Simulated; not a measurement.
MoN:
```xyz
2
Lattice="2.8440 0.0000 0.0000 -1.4220 2.4630 0.0000 0.0000 0.0000 2.8258" Properties=species:S:1:pos:R:3 pbc="T T T"
Mo     0.0000     0.0000     0.0000
N      1.4220     0.8210     1.4129
```

Relaxed with PBEsol. Special points in fractions of this cell's reciprocal vectors: Γ (0.000, 0.000, 0.000); M (0.500, 0.000, 0.000); K (0.333, 0.333, 0.000); A (0.000, 0.000, 0.500); L (0.500, 0.000, 0.500); H (0.333, 0.333, 0.500).

List the band energies nearest the Fermi level at these points for plane-wave PAW PBEsol.

In eV from the Fermi level; about four levels below and three above (degenerate sets whole), none deeper than 8.9 eV; … stands for higher levels left out; points with the same levels are listed once.

| k | below | above |
|---|---|---|
| Γ | -5.82 -5.77 -5.77 -3.80 | 0.93 0.93 1.81 1.81 |
| M | -6.60 -5.17 -4.02 | 0.16 1.90 2.32 |
| K | -6.55 -1.58 -1.41 -0.19 | 0.30 5.00 … |
| A | -4.92 -4.92 -2.24 -2.24 | 0.34 1.38 1.38 |
| L | -8.42 -7.33 -6.96 -1.52 | 2.24 2.42 2.62 |
| H | -7.68 -4.82 -2.11 | 2.04 2.06 4.13 |

Space group P-6m2. The first step of the workflow began from a Materials Project structure, measured or hypothetical; the Crystallography Open Database copy checked does not list it. COD files the formula under space group No. 186. Whether it is the stable phase at ambient conditions was not checked. Symmetry was held in the PBEsol relaxation; its stability against distortions is not shown here. No spin polarisation was allowed. With an odd number of electrons in the cell and no spin polarisation, the count alone makes it a metal. Scalar-relativistic: spin–orbit coupling is off unless named, which matters more the heavier the elements.

Potentials: the earlier of the program's two PAW sets. The files were generated under PBE; for other functionals the program regenerates the frozen cores, and for LDA and PBEsol the local potential too.
